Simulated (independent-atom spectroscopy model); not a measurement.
Simulated: angle-resolved photoelectron peak ratio of a uniform film on a substrate, with effective attenuation lengths from TPP-2M inelastic mean free paths (nominal band gaps) corrected for elastic scattering by the single-scattering albedo, Dirac-Hartree-Slater cross sections, magic-angle geometry in the dipole approximation. Angles are from the surface normal. Film Co (8.78 g/cm³) on SrTiO₃ (5.12 g/cm³), photon energy 9251.7 eV, peaks Co 1s (film) and Ti 1s (substrate).

Attenuation lengths: 1.77 nm for the film peak in the film, 4.39 nm for the substrate peak in the film and 5.83 nm in the substrate.

Question: The model is R = R∞·[1 − exp(−d/(L_f cos θ))]/exp(−d/(L_s cos θ)), with L_f and L_s the lengths of the film and substrate peaks in the film, and R∞ = 3.224 the ratio of the two bulk signals. How thick is the film?

```csv
emission angle (°),film/substrate ratio
0,0.803
10,0.815
20,0.853
30,0.924
40,1.04
45,1.13
50,1.24
55,1.38
```

Answer: d = 0.45 nm. At normal emission 1 − exp(−d/L_f) = 0.225 and exp(−d/L_s) = 0.902, which gives R ≈ 0.803.
